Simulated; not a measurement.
fluorite-structured RaF2

Computed with an electronic-structure code (plane waves, PAW, 600 eV cutoff): r²SCAN, scalar-relativistic, no spin polarisation, 6×6×6 k-mesh, Gaussian smearing of 0.05 eV; PAW files: the program's generated set soft_2.

```xyz
3
Lattice="0.0000 3.1953 3.1953 3.1953 0.0000 3.1953 3.1953 3.1953 0.0000" Properties=species:S:1:pos:R:3 pbc="T T T"
Ra    0.0000    0.0000    0.0000
F     1.5976    1.5976    1.5976
F     4.7929    4.7929    4.7929
```

The start was a prototype's sites filled with these elements; the Crystallography Open Database holds the compound in this structure.

The cell is relaxed to zero pressure at this level.

Elastic constants come from the stress of slightly strained cells with relaxed atoms, in GPa, Voigt order xx, yy, zz, yz, xz, xy in the Cartesian frame of the vectors above.

```
82 42 42  0  0  0
42 82 42  0  0  0
42 42 82  0  0  0
 0  0  0 23  0  0
 0  0  0  0 23  0
 0  0  0  0  0 23
```

Problem. Is the crystal mechanically stable, and what are its polycrystalline moduli?

Solution. Stable against homogeneous strain: the smallest eigenvalue of the tensor is 23 GPa. Hill averages: K = 55 GPa, G = 22 GPa, E = 59 GPa, ν = 0.32.

For a cubic crystal three numbers say it all: C11 = 82.3, C12 = 41.8, C44 = 23.5 GPa. K = (C11 + 2C12)/3 = 55.3 GPa. The two shear moduli are C44 and C′ = (C11 − C12)/2 = 20.3 GPa, so Zener's ratio C44/C′ is 1.16: nearly isotropic. The Cauchy pressure C12 − C44 is 18 GPa; pair forces would make it zero if every atom sat on a centre of inversion, which isn't so here, so internal relaxation also enters.

The equation of state, an independent route, gives B0 = 55 GPa, against 55 GPa here.

It ran for 25 s on 4 threads of Intel(R) Xeon(R) Platinum 8375C CPU @ 2.90GHz (Ice Lake), with other jobs on the host, peak memory 1 GiB.

No spin–orbit coupling, a notable omission for heavy elements.
